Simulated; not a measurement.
Simulated. Plane-wave DFT: natural occupations of the f shells on orthogonalised atomic orbitals at the end of the run, rising, by spin; atoms or cell relaxed as the task says.

```
cell
1.0
     2.4843    4.3030   -3.9488
     2.4843   -4.3030   -3.9488
    -4.9686    0.0000   -3.9488
Eu Ni
3 15
Direct
  0.0000 0.0000 0.0000
  0.6667 0.6667 0.6667
  0.3333 0.3333 0.3333
  0.0000 0.3333 0.6667
  0.6667 0.0000 0.3333
  0.3333 0.6667 0.0000
  0.6667 0.3333 0.0000
  0.3333 0.0000 0.6667
  0.0000 0.6667 0.3333
  0.0000 0.0000 0.5000
  0.6667 0.6667 0.1667
  0.3333 0.3333 0.8333
  0.8333 0.3333 0.3333
  0.5000 0.0000 0.0000
  0.1667 0.6667 0.6667
  0.0000 0.5000 0.0000
  0.6667 0.1667 0.6667
  0.3333 0.8333 0.3333
```

Starting moments (μB): Eu number 1 7.16, Eu number 2 7.16, Eu number 3 7.16, Ni number 1 -0.5, Ni number 2 -0.5, Ni number 3 -0.5, Ni number 4 -0.5, Ni number 5 -0.5, Ni number 6 -0.5, Ni number 7 -0.56, Ni number 8 -0.56, Ni number 9 -0.56, Ni number 10 -0.56, Ni number 11 -0.56, Ni number 12 -0.56, Ni number 13 -0.56, Ni number 14 -0.56, Ni number 15 -0.56; others 0.

- cell charge: 0 e
- spin: collinear
- scf start: atoms
- lower state search: off
- functional: PBE
- wave cutoff: 420 eV
- k mesh: 4, 4, 4
- k shift: 0.5, 0.5, 0.5 mesh steps
- gaussian smearing: 0.05 eV
- task: single point

Q: How are the f shells occupied at the end?

A: 

```tsv
shell atom	shell element	shell spin	shell occupation 1 (e)	shell occupation 2 (e)	shell occupation 3 (e)	shell occupation 4 (e)	shell occupation 5 (e)	shell occupation 6 (e)	shell occupation 7 (e)
1	Eu	up	0.85	0.92	0.92	0.96	0.96	0.98	0.99
1	Eu	down	0.01	0.01	0.01	0.01	0.01	0.01	0.01
2	Eu	up	0.85	0.92	0.92	0.96	0.96	0.98	0.99
2	Eu	down	0.01	0.01	0.01	0.01	0.01	0.01	0.01
3	Eu	up	0.85	0.92	0.92	0.96	0.96	0.98	0.99
3	Eu	down	0.01	0.01	0.01	0.01	0.01	0.01	0.01
```

Caveats: 4f shell without a U, which puts 4f levels too near the Fermi level; occupations loosely converged; open f or d shells may hold a state above the lowest.

Wall time of the runs: PBE single point (18 atoms), 11 s; PBE cell relaxation (6 atoms), 17 s. They ran on 8 threads of AMD EPYC 9R45 (Zen 5). Launch command: `dft run input.yaml --threads 8 --pin off --max-ram 14336MiB --backend cpu --events-out ev --progress --plain --runs-dir out`. Each time covers all that its run computed. The hosts were shared, and the program was a development build.
